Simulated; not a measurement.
A starting guess for Ge2Mo:

```
CELL_PARAMETERS angstrom
      1.82184    -7.18966     0.00000
      1.82184     7.18966     0.00000
      0.00000     0.00000     3.58506
ATOMIC_POSITIONS crystal
  Ge 0.93900 0.06100 0.75000
  Ge 0.06100 0.93900 0.25000
  Ge 0.25000 0.75000 0.75000
  Ge 0.75000 0.25000 0.25000
  Mo 0.60400 0.39600 0.75000
  Mo 0.39600 0.60400 0.25000
```

Problem. What pressure and largest force component does the unnamed program at the PBE level (PAW) find here?

Solution. 5.4 GPa and 1.06 eV/Å.

Problem. Cell and atoms are relaxed under the start's symmetry. What changes?

Solution. The volume grows by 1.7 % and the energy changes by -84 meV/atom; space group Cmcm. Structure at the end of this first relaxation, on a coarse k-mesh:
```
CELL_PARAMETERS angstrom
      2.06981    -6.73382     0.00000
      2.06981     6.73382     0.00000
      0.00000     0.00000     3.42798
ATOMIC_POSITIONS crystal
  Ge 0.92715 0.07285 0.75000
  Ge 0.07285 0.92715 0.25000
  Ge 0.24127 0.75873 0.75000
  Ge 0.75873 0.24127 0.25000
  Mo 0.60608 0.39392 0.75000
  Mo 0.39392 0.60608 0.25000
```

The cell is a constructed one: a structure type filled with these elements; neither database checked (COD, Materials Project) lists it. COD files the formula under space group No. 62, so this cell is another polymorph or a model. Its standing as an ambient phase is unchecked. The cell was relaxed with PBE under the symmetry of its start; whether a distortion lowers the energy is not shown. The run is not spin-polarised.

Potentials: the later of the program's two PAW sets.
